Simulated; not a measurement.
All numbers below come from DFT PBE, scalar-relativistic, plane waves, PAW. Settings: cutoff 420 eV, Γ-centred meshes spaced at most about 0.3 Å⁻¹, and about 0.25 Å⁻¹ or finer for metals (2π included), Gaussian smearing. No spin polarisation.

All energies are static (0 K, no zero-point motion).

Compare these two cells of CdCl3, each relaxed at this level.

A.

```
Cd Cl
1.0
     5.53556    0.00000    0.00000
     0.00000    5.53556    0.00000
     0.00000    0.00000    5.53556
Cd Cl
2 6
Cartesian
  2.7678 2.7678 2.7678
  0.0000 0.0000 0.0000
  0.0000 2.7678 4.1517
  2.7678 1.3839 0.0000
  4.1517 0.0000 2.7678
  0.0000 2.7678 1.3839
  2.7678 4.1517 0.0000
  1.3839 0.0000 2.7678
```

B.

```
Cd Cl
1.0
     3.34892    1.93350    5.33723
    -3.34892    1.93350    5.33723
     0.00000   -3.86700    5.33723
Cd Cl
2 6
Direct
  0.50000 0.50000 0.50000
  0.00000 0.00000 0.00000
  0.06935 0.43065 0.75000
  0.75000 0.06935 0.43065
  0.43065 0.75000 0.06935
  0.93064 0.56936 0.25000
  0.25000 0.93064 0.56936
  0.56936 0.25000 0.93064
```

**Question.** Which form is favoured at zero pressure, and by what margin per atom?

**Answer.** B is lower, by 264 meV/atom. A has space group Pm-3n (No. 223), 21.2 Å³/atom and no gap on its mesh; B has space group R-3c (No. 167), 25.9 Å³/atom and no gap. Counting Cl atoms around Cd (those within 1.25 times the shortest such distance or 1.15 times the sum of covalent radii; the shortest distance is added where it is long for a bond), A has Cd 12 from 3.1 Å and B has Cd 6. The lower one is the more open, so pressure narrows the difference. In A, Cd has 12 Cl at 3.09 Å; around Cl lie 2 Cl at 2.77 Å, 4 Cd at 3.09 Å and 8 Cl at 3.39 Å. In B, Cd is surrounded by 6 Cl at 2.64 Å; Cl has 2 Cd at 2.64 Å. Both come from invented guesses.

A magnetic state wasn't ruled out in cells without spin, among them Pm-3n, R-3c. Cells relaxed within their symmetry can be saddle points.
